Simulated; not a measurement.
Question: Name crystals whose computed values (DFT-PBEsol with PAW potentials) fall in these windows: G_Hill (GPa) 31 to 39; B₀ by P(V) fit (GPa) 53 to 66.

Answer: 

```json
[
 {"crystal": "Sc, hcp (Mg type)", "G_Hill (GPa)": "33.8", "B₀ by P(V) fit (GPa)": "57.1"},
 {"crystal": "YbAs, rock salt", "G_Hill (GPa)": "32.7", "B₀ by P(V) fit (GPa)": "64.8"}
]
```
Others may fit too.

Caveat: open 4f shells can settle in a state that is not the lowest. Standing as an ambient phase not checked: YbAs, rock salt. Began spin-polarised and lost the moments: YbAs, rock salt. All cells were relaxed under the symmetry of their starts (and spin orders); stability against distortions was not tested throughout. Rows with no word on spin ran without spin polarisation. No Hubbard U is applied. Scalar-relativistic: spin–orbit coupling is off unless named, which matters more the heavier the elements.

Potentials: the later of the program's two PAW sets.
